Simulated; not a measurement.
A starting guess for Al$_{2}$Cu:

```yaml
crystal:
  lattice:
    - [0.00000, 4.24000, 4.29500]
    - [2.48000, 0.00000, 4.29500]
    - [2.48000, 4.24000, 0.00000]
  atoms:
    - { symbol: Cu, position: [0.75000, 0.75000, 0.75000] }
    - { symbol: Cu, position: [0.25000, 0.25000, 0.25000] }
    - { symbol: Al, position: [0.16667, 0.16667, 0.83333] }
    - { symbol: Al, position: [0.83333, 0.83333, 0.16667] }
    - { symbol: Al, position: [0.33333, 0.66667, 0.33333] }
    - { symbol: Al, position: [0.66667, 0.33333, 0.66667] }
```

Task: What pressure and largest force component does plane-wave PAW r²SCAN find here?

Result: -4.1 GPa and 0.31 eV/Å.

Task: Cell and atoms are relaxed under the start's symmetry. What changes?

Result: The volume shrinks by 4.3 % and the energy changes by -19 meV/atom; space group I4/mcm (from Fmmm). Structure at the end of this first relaxation, on a 9×9×9 k-mesh:
```yaml
crystal:
  lattice:
    - [0.00000, 4.25299, 4.25304]
    - [2.38858, 0.00000, 4.25304]
    - [2.38858, 4.25299, 0.00000]
  atoms:
    - { symbol: Cu, position: [0.75000, 0.75000, 0.75000] }
    - { symbol: Cu, position: [0.25000, 0.25000, 0.25000] }
    - { symbol: Al, position: [0.15877, 0.15877, 0.84123] }
    - { symbol: Al, position: [0.84123, 0.84123, 0.15877] }
    - { symbol: Al, position: [0.34123, 0.65877, 0.34123] }
    - { symbol: Al, position: [0.65877, 0.34123, 0.65877] }
```

Symmetry was held in the r²SCAN relaxation. No spin polarisation was allowed.

Potentials: the earlier of the program's two PAW sets. The files were generated under PBE; for other functionals the program regenerates the frozen cores, and for LDA and PBEsol the local potential too.
